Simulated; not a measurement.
InSe in space group P-6m2 (No. 187; In on 2g, In on 2h, Se on 2i, Se on 2h), the unnamed program at the PBE level (PAW). The conduction-band minimum lies at Γ, with 1 equivalent valley. Second derivatives d²E/dk² of the lowest band at one valley (eV·Å²), along Cartesian directions:

```json
[
 {"direction": "[100]", "d²E/dk²": "53.47"},
 {"direction": "[010]", "d²E/dk²": "53.47"},
 {"direction": "[001]", "d²E/dk²": "50.06"},
 {"direction": "[110]", "d²E/dk²": "53.47"},
 {"direction": "[101]", "d²E/dk²": "51.80"},
 {"direction": "[011]", "d²E/dk²": "51.80"}
]
```

Q: Find the principal effective masses, the density-of-states mass and the conductivity mass.

A: Off-diagonal terms follow from H_xy = H[110] − (H_xx + H_yy)/2, and m*/mₑ = 7.620 eV·Å² over each eigenvalue: 0.14, 0.14, 0.15. One valley's DOS mass (m₁m₂m₃)^(1/3) = 0.15, conductivity mass 3/(Σ 1/mᵢ) = 0.15 mₑ.

Q: What effective density of states Nc follows at 300 K for parabolic valleys?

A: Nc = 2.509e19 × 1 × (0.15)^(3/2) ≈ 1.5e18 cm⁻³.

The first step of the workflow began from a Materials Project structure, measured or hypothetical; the Crystallography Open Database copy checked does not list it. It is not the phase usual at ambient conditions (space group No. 194). The PBE relaxation kept the symmetry of its start; its stability against distortions is not shown here. A crystal of weakly bound layers computed without a dispersion correction: the cell and the soft elastic constants depend strongly on that. Spin–orbit coupling is left out wherever it is not named.

Potentials: the later of the program's two PAW sets.

Edges and masses are those of Kohn–Sham bands, whose gap is no quasiparticle gap.
